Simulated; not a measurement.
AlN in space group P6_3mc (No. 186; Al on 2a, Al on 2b, N on 2a, N on 2b) under volume change, DFT-PBE with PAW potentials, shape and atoms relaxed at each volume.

```
V (Å³/atom)  E − E(relaxed) (meV/atom)  P (GPa)  gap on the k-mesh (eV)
-----------  -------------------------  -------  ----------------------
9.702                             60.5    21.84                    4.12
10.021                            25.5    13.45                    4.09
10.341                             6.1     6.23                    4.05
10.661                             0.0    -0.01                    4.00
10.981                             5.5    -5.39                    3.75
11.301                            21.0   -10.03                    3.51
11.620                            45.1   -14.03                    3.29
```

Q: What does a third-order Birch–Murnaghan fit give for V₀, B₀ and B′?

A: V₀ = 10.66 Å³/atom, B₀ = 193 GPa, B′ = 3.9.

Q: How does the gap respond to pressure near equilibrium?

A: Unequally on the two sides, so no single slope describes it. Compression to 6.23 GPa raises the gap only from 4.00 to 4.05 eV, while expansion to -5.39 GPa lowers it to 3.75 eV. Such a kink suggests that a different k-point of the mesh takes over as a band edge near equilibrium.

The cell is a constructed one: a structure type filled with these elements. Its sites differ from those of the usual phase in this space group: another stacking or structure type. Symmetry was held in the PBE relaxation; phonons on a q-mesh show no instability.

Potentials: the later of the program's two PAW sets.
